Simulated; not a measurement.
## HfGa₂: a bulk modulus from differences

It was reached by relaxing an invented guess, and it needn't be the stable form of this composition.

These are results of an electronic-structure code, DFT PBE, scalar-relativistic, plane waves, PAW, not measurements. Cutoff 420 eV, Γ-centred 8×8×8 mesh (6-atom cell), Gaussian smearing of 0.10 eV, no spin polarisation.

```
Hf Ga
1.0
     0.00000    3.71604    3.71604
     3.71604    0.00000    3.71604
     3.71604    3.71604    0.00000
Hf Ga
2 4
Direct
  0.00000 0.00000 0.00000
  0.25000 0.25000 0.25000
  0.62500 0.62500 0.62500
  0.12500 0.62500 0.62500
  0.62500 0.62500 0.12500
  0.62500 0.12500 0.62500
```

The cell was set to several volumes, with shape and atoms relaxed at each where symmetry leaves them free. Pressure is positive in compression, and energies count from the lowest row.

| row | V (Å³/atom) | P (GPa) | ΔE (meV/atom) | gap on mesh (eV) |
| --- | --- | --- | --- | --- |
| 1 | 15.052 | 19.05 | 108.1 | 0.16 |
| 2 | 15.565 | 13.02 | 57.1 | 0.15 |
| 3 | 16.079 | ? | ? | ? |
| 4 | 16.592 | 3.64 | 5.6 | 0.00 |
| 5 | 17.105 | 0.00 | 0.0 | 0.00 |
| 6 | 17.618 | -3.07 | 5.1 | 0.00 |
| 7 | 18.131 | -5.67 | 19.3 | 0.00 |
| 8 | 18.815 | -8.50 | 50.0 | 0.00 |

Task: Find B = −V·ΔP/ΔV from rows 4 and 6 and from rows 1 and 2, and from the two its slope B′ and its value B0 at zero pressure.

Result: Rows 4 and 6 give −(16.592 + 17.618)/2 × (-3.07 − (3.64))/(17.618 − 16.592) = 111.9 GPa at a mean pressure of 0.29 GPa. Rows 1 and 2 give −(15.052 + 15.565)/2 × (13.02 − (19.05))/(15.565 − 15.052) = 179.9 GPa at a mean pressure of 16.04 GPa. So B′ = (179.9 − 111.9)/(16.04 − (0.29)) = 4.32 and B0 = 111.9 − 4.32 × (0.29) = 110.6 GPa. A third-order Birch–Murnaghan fit to all the energies gives B0 = 111.3 GPa and B′ = 4.6.

Task: Estimate the pressure and energy of row 3.

Result: From row 5, V0 = 17.105 × (1 + (0.00)/110.6) = 17.105 Å³/atom. Murnaghan's form P = (B0/B′)·[(V0/V)^B′ − 1] gives (110.6/4.32) × [(17.105/16.079)^4.32 − 1] = 7.84 GPa; the computed pressure is 7.93 GPa, so the estimate is off by -0.09 GPa. The work of compression from row 4, with the mean of the two pressures, gives ΔE = 5.6 + (7.84 + 3.64)/2 × (16.592 − 16.079)/160.2 × 1000 = 24.0 meV/atom (1 eV/Å³ = 160.2 GPa); the computed value is 23.8 meV/atom. 

These runs have no spin–orbit coupling, which can matter for Hf. The zero gap may come from the functional, which often closes small gaps, or the cell may be a true semimetal. All volumes keep the k mesh of the relaxed cell. Symmetry constrained the relaxation, so the result can be a saddle point.

Wall-clock times with 6 atoms in the input, where recorded: PBE single point (7 runs), 8.9 to 14 s each; PBE cell relaxation (2 runs), 19 to 42 s each. They ran on one thread of Arm Neoverse V2. Launch command: `dft run input.yaml --threads 1 --pin off --max-ram 2560MiB --backend cpu --events-out ev --progress --plain --runs-dir out`. This isn't a like-for-like benchmark. The hosts were shared, and the program was a development build.
